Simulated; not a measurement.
TbAl2Ge2:
```
TbAl2Ge2
1.0
    4.24136     0.00000     0.00000
   -2.12068     3.67313     0.00000
    0.00000     0.00000     6.69406
Tb Al Ge
1 2 2
Direct
  0.00000   0.00000   0.00000
  0.33333   0.66667   0.64178
  0.66667   0.33333   0.35822
  0.33333   0.66667   0.26024
  0.66667   0.33333   0.73976
```
Starting moments (μB, in the order of the atoms Tb Al Al Ge Ge): 6.0 0.0 0.0 0.0 0.0.

Relaxed with r²SCAN. Special points in fractions of this cell's reciprocal vectors: Γ (0.000, 0.000, 0.000); M (0.500, 0.000, 0.000); K (0.333, 0.333, 0.000); A (0.000, 0.000, 0.500); L (0.500, 0.000, 0.500); H (0.333, 0.333, 0.500).

### Question
List the band energies nearest the Fermi level at these points for r²SCAN (plane waves, PAW).

### Answer
In eV from the Fermi level; about four levels below and three above (degenerate sets whole), none deeper than 8.9 eV; points with the same levels are listed once.

```
k                            below                above
---  -----------------------------  -------------------
Γ ↑  -2.80 -2.80 -0.81 -0.50 -0.50  0.54 0.60 0.62 0.62
M ↑        -3.42 -3.40 -2.66 -1.31       2.02 2.14 2.95
K ↑        -4.51 -3.33 -3.33 -3.01  1.29 2.36 2.42 2.42
A ↑  -2.12 -2.12 -1.94 -1.94 -0.45       0.36 0.36 1.02
L ↑        -3.40 -1.87 -1.47 -0.88       0.12 1.62 1.89
H ↑        -4.51 -4.20 -2.60 -2.60       0.71 0.71 2.18
Γ ↓        -0.97 -0.97 -0.66 -0.54       0.62 0.62 1.08
M ↓        -3.28 -2.50 -1.10 -1.09       0.13 0.19 0.19
K ↓        -3.21 -3.21 -2.88 -1.08       0.14 0.14 0.20
A ↓        -1.93 -1.93 -1.21 -0.37       0.05 0.26 0.26
L ↓        -1.51 -1.11 -0.56 -0.27       0.19 0.22 0.51
H ↓        -4.03 -2.51 -2.51 -1.08       0.12 0.12 0.17
```

Space group P-3m1. The workflow started from an entry of the Crystallography Open Database (COD). Its standing as an ambient phase is unchecked. The cell was relaxed with r²SCAN under the symmetry of its start; whether a distortion lowers the energy is not shown. Magnetic state: ferromagnetic, the only order run, not a proven ground state. The cell computed holds one magnetic atom, so no antiferromagnetic order was within reach. The 4f shell is in the valence, and the state reached may lie above the lowest one. Other orbital occupations within this spin state were not tried. No Hubbard U is applied. Scalar-relativistic: spin–orbit coupling is off unless named, which matters more the heavier the elements.

Potentials: the later of the program's two PAW sets.
